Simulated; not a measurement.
A structure of BaTiO₃ relaxed with PBEsol (plane waves to 420 eV, PAW, scalar-relativistic); single points at other levels follow on the same geometry (PAW; HSE06 at 420 eV on a 6×6×6 k-mesh; no spin-orbit coupling). Space group R3m (No. 160).

```cif
data_Ba3O9Ti3
_chemical_formula_sum 'Ba3 Ti3 O9'
_space_group_name_H-M_alt 'R3m :H'
_space_group_IT_number 160
_space_group_name_Hall 'R 3 -2"'
_cell_length_a 5.63519
_cell_length_b 5.63519
_cell_length_c 6.92612
_cell_angle_alpha 90.000
_cell_angle_beta 90.000
_cell_angle_gamma 120.000
loop_
_atom_site_label
_atom_site_type_symbol
_atom_site_symmetry_multiplicity
_atom_site_Wyckoff_symbol
_atom_site_fract_x
_atom_site_fract_y
_atom_site_fract_z
_atom_site_occupancy
Ba1 Ba 3 a 0.00000 0.00000 0.59407 1
Ti1 Ti 3 a 0.00000 0.00000 0.10496 1
O1 O 9 b 0.32915 0.16457 0.24659 1
```
(The calculation used a cell of 5 atoms; values per cell refer to that cell.)

```
level   gap (eV)      kind  conduction minimum
------  --------  --------  ------------------
PBEsol      2.32  indirect                   Γ
HSE06        [?]         –                 [?]
```

Q: Some entries are withheld; supply them.

A: 
- HSE06, gap (eV): 3.81
- HSE06, conduction minimum: Γ

HSE06 gaps come from a coarse mesh plus a few chosen points, so they may be too large. No spin polarisation in the result.

It was reached from a disturbed copy of a P4mm (No. 99) cell, against which it lies -1.10 eV/atom.

The first start was generated by placing the elements on the sites of a structure type. A measured structure of BaTiO3 has the same space group, R3m (No. 160); the sites were not compared with it. Another known form has space group No. 99.
